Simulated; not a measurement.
InF₃:
Space group R-3c, hexagonal axes (No. 167); a = b = 5.304 Å, c = 14.594 Å, α = β = 90.00°, γ = 120.00°

```json
[
 {"atom": "In", "site": "6b", "symmetry": "-3.", "x": "0.0000", "y": "0.0000", "z": "0.0000"},
 {"atom": "F", "site": "18e", "symmetry": ".2", "x": "0.3679", "y": "0.3679", "z": "0.2500"}
]
```
(The calculation used a cell of 8 atoms; values per cell refer to that cell.)

Relaxed with the unnamed program at the r²SCAN level (PAW). Indices refer to the conventional cell of R-3c, a = b = 5.3040 Å, c = 14.5939 Å, α = β = 90.00°, γ = 120.00°.

Simulate the powder diffraction pattern (Cu Kα, λ = 1.54184 Å; lines above 1 %) up to 2θ = 90°.

Simulated powder pattern, Cu Kα, λ = 1.54184 Å (kinematic, ideal powder, no thermal factors, no anomalous dispersion; the 30 strongest lines at most, above 1 %, up to 2θ = 90°):

```csv
2θ (°),d (Å),I/Imax (%),hkl
22.88,3.887,100,(0 1 -1 2)
31.31,2.857,35,(1 0 -1 4)
33.80,2.652,18,(1 1 -2 0)
36.96,2.432,2.1,(0006)
38.67,2.328,7.6,(1 1 -2 3)
41.21,2.191,14,(2 0 -2 2)
46.74,1.944,16,(0 2 -2 4)
50.94,1.793,30,(1 1 -2 6)
54.09,1.695,7.4,(0 1 -1 8)
54.31,1.689,16,(1 2 -3 2)
58.91,1.568,13,(2 1 -3 4)
60.46,1.531,11,(3 0 -3 0)
65.32,1.428,5.7,(2 0 -2 8)
67.32,1.391,4.6,(1 0 -1 10)
71.10,1.326,2.5,(2 2 -4 0)
73.02,1.296,2.8,(3 0 -3 6)+(0 3 -3 6)
75.61,1.258,6.0,(1 2 -3 8)
75.80,1.255,7.2,(3 1 -4 2)
77.49,1.232,2.2,(0 2 -2 10)
78.68,1.216,1.7,(0 0 0 12)
79.73,1.203,4.1,(1 3 -4 4)
82.93,1.164,6.1,(2 2 -4 6)
85.62,1.134,2.7,(0 4 -4 2)
87.27,1.117,4.1,(2 1 -3 10)
88.43,1.105,2.8,(1 1 -2 12)
89.46,1.095,1.6,(4 0 -4 4)
```

The first step of the workflow began from a Materials Project structure, measured or hypothetical; the Crystallography Open Database files this formula in space group No. 167, but the cells were not matched. Whether it is the stable phase at ambient conditions was not checked. The r²SCAN relaxation kept the symmetry of its start; its stability against distortions is not shown here.

Potentials: the later of the program's two PAW sets.
